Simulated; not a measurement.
# PaGe2 in the AlB2-type structure

The computed numbers are results of PBEsol, scalar-relativistic (collinear spin) in a plane-wave PAW code at 420 eV, Γ-centred 8×8×8 mesh, 0.05 eV Gaussian smearing. The datasets are the program's generated set soft_2.

```yaml
crystal:
  lattice:
    - [4.30803, 0.00000, 0.00000]
    - [-2.15402, 3.73086, 0.00000]
    - [0.00000, 0.00000, 3.75249]
  atoms:
    - { symbol: Pa, position: [0.00000, 0.00000, 0.00000] }
    - { symbol: Ge, position: [0.33333, 0.66667, 0.50000] }
    - { symbol: Ge, position: [0.66667, 0.33333, 0.50000] }
```

This is a trial structure made by placing the elements on a prototype's sites, so it needn't be the stable form.

Magnetic state: non-magnetic, site spin moments none.

The cell above was scaled in volume, and shape and atoms were relaxed at each volume within its symmetry. Energies are counted from the cell above.

The cell is relaxed to zero pressure at this level.

```tsv
V (Å³/atom)	ΔE (meV/atom)	P from the stress (GPa)
19.300	11.96	4.95
19.702	2.90	2.36
20.104	0.00	0.00
20.506	2.73	-2.12
20.908	10.52	-4.02
```

Do the energies and the pressures agree? Compare −ΔE/ΔV between neighbouring points (1 meV/Å³ = 0.1602 GPa) with the mean of their pressures.

| interval (Å³/atom) | −ΔE/ΔV (GPa) | mean P (GPa) |
| --- | --- | --- |
| 19.30 to 19.70 | 3.6 | 3.7 |
| 19.70 to 20.10 | 1.2 | 1.2 |
| 20.10 to 20.51 | -1.1 | -1.1 |
| 20.51 to 20.91 | -3.1 | -3.1 |
They differ by 0.05 GPa at most.

What do the two routes give for V0, B0 and B0′?

A third-order Birch–Murnaghan fit of the energies: V0 = 20.10 Å³/atom, B0 = 112 GPa, B0′ = 3.9. A polynomial of P in ln V, with B = −dP/d ln V at P = 0: V0 = 20.10 Å³/atom, B0 = 112 GPa, B0′ = 4.2. B0′ isn't converged to its last digit.

B0·V0 = 111.5 GPa × 20.10 Å³ = 14.00 eV/atom sets the scale: near the minimum ΔE ≈ ½ B0 V0 x², with x = V/V0 − 1, and a pressure of 1.1 GPa squeezes the volume by about 1 %. At the ends of the curve: x = −4.0 % predicts 11.2 meV/atom and the run gives 12.0; x = +4.0 % predicts 11.2 meV/atom and the run gives 10.5. Compression costs more and expansion less than the parabola says, since the crystal stiffens as it shrinks; B0′ measures that.

Scalar-relativistic only: spin–orbit splittings of the heavy atoms' levels are missing. The starting moments died out; a magnetic state reached from other starts isn't excluded. The run is a metal.

Timing: 5 of the runs behind this (inputs of 3 atoms) needed 9 to 11 s of wall time each (median 11 s), on 4 threads of Arm Neoverse V2. Launch command: `dft run input.yaml --threads 4 --pin off --max-ram 4096MiB --backend cpu --events-out ev --progress --plain --runs-dir out`. The hosts were shared, and the program was a development build.
